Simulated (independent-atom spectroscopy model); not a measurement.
**HfO₂: microprobe k-ratios**

Material: HfO₂, density 9.68 g/cm³ (nominal value). k-ratios are calculated against notional pure-element standards by Monte Carlo with 8000 tracks; absorption is included, secondary fluorescence is not, and H to Be give no line. Absorption of lines under 1 keV comes from tables that are poor there, so their k-ratios are uncertain by tens of per cent; lines near an edge of the matrix are ill-defined too.

Input settings:

```yaml
task: "epma"
elements: ["Hf", "O"]
counts: [1, 2]
density: 9.68   # g/cm^3
beam_energy: 10.0   # keV
take_off_angle: 52.5   # deg
```

Beam 10 keV at normal incidence, take-off angle 52.5°.

```csv
line,mass share (%),k-ratio,k / mass fraction,escaping fraction,mean depth (nm)
Hf Mα,84.8,0.758,0.89,0.87,96
O Kα,15.2,0.127,0.84,0.48,110
```

Run: 0.35 s of CPU time on 1 thread of Intel(R) Xeon(R) Processor @ 2.60GHz (shared host), peak memory 0.87 GiB. The time includes the standards where they had not yet been cached.
